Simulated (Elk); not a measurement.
GdO: computed DOS

```yaml
crystal:
  lattice:
    - [0.00000, 2.69613, 2.69613]
    - [2.69613, 0.00000, 2.69613]
    - [2.69613, 2.69613, 0.00000]
  atoms:
    - { symbol: Gd, position: [0.00000, 0.00000, 0.00000] }
    - { symbol: O, position: [0.75000, 0.75000, 0.75000] }
```

The cell is the one relaxed in the Materials Project (mp-7870), not relaxed further here; entries there can be hypothetical.

Where the f shell is localised, expect the real compound to differ from this run without U.

Runs of this kind can end on a higher state of the open shell or of the magnetic order, so this needn't be the ground state of the method.

No spin–orbit coupling, which matters for the heavy atoms here.

Level of theory: Elk 11.2.3 with local patches, DFT, PBE, all-electron APW+lo, Dirac cores, scalar-relativistic bands.

Sampling and basis: a Γ-centred 11×11×11 k mesh, Fermi–Dirac smearing of 0.0544 eV, R·Kmax = 8 on the mean sphere radius, lmax = 10, spin-polarised from start moments Gd1 up, ending with a cell moment of 6.06 μB; no run of a second program bears this one out, and levels, gaps and moments can depend on Elk's basis and start.

Q: Which of the resolved shells contributes most within 0.3 eV of the Fermi level?

A: Gd f, with 34 % of all states there; Gd d follows with 11 %.

Q: Where is the centre of the filled Gd f states between -15 eV and the top of the filled states?

A: -3.93 eV from the Fermi level.

Q: Tabulate the density of states.

A: States per eV and cell, averaged over 0.4 eV, from -5.9 to 3.9 eV, with energies (bin centres) from the Fermi level; empty bins are left out. The partial columns, the largest 4 alone, are parts inside the muffin-tin spheres by angular momentum, or the part between the spheres (interstitial), summed over atoms of an element and both spins.
```
E (eV)  spin-up  spin-down  Gd f  interstitial   O p  Gd d
  -5.8     1.42       0.91  0.16          0.84  1.13  0.12
  -5.4     2.64       1.76  0.40          1.40  2.24  0.24
  -5.0     2.80       2.58  0.56          1.56  2.82  0.29
  -4.7     0.69       1.96  0.21          0.74  1.48  0.12
  -4.3     5.56       0.47  5.42          0.23  0.33  0.03
  -3.9     9.76       0.00  8.96          0.33  0.38  0.06
  -3.5     2.73       0.00  2.18          0.19  0.31  0.03
  -3.1     0.10       0.00  0.08          0.01  0.01  0.00
  -2.0     0.00       0.01  0.00          0.01  0.00  0.00
  -1.6     0.00       0.04  0.01          0.03  0.00  0.00
  -1.2     0.00       0.08  0.02          0.05  0.01  0.00
  -0.8     0.01       0.16  0.05          0.09  0.01  0.00
  -0.4     0.03       1.07  0.31          0.57  0.05  0.12
   0.0     0.05       1.24  0.36          0.66  0.05  0.15
   0.4     0.29       1.29  1.07          0.34  0.03  0.11
   0.7     0.93       8.96  8.38          1.02  0.08  0.35
   1.1     0.98       6.48  6.06          0.87  0.15  0.31
   1.5     1.12       1.24  0.82          0.85  0.25  0.38
   1.9     1.04       1.00  0.32          0.89  0.26  0.53
   2.3     0.54       0.92  0.17          0.66  0.14  0.47
   2.7     0.43       0.54  0.06          0.44  0.06  0.39
   3.1     0.88       0.31  0.03          0.51  0.06  0.58
   3.4     0.77       0.56  0.03          0.55  0.06  0.67
   3.8     0.53       0.81  0.04          0.55  0.06  0.67
```

Timing: the Elk run behind this (2 atoms in its input) took 10 min of wall time on one thread (processor not recorded).
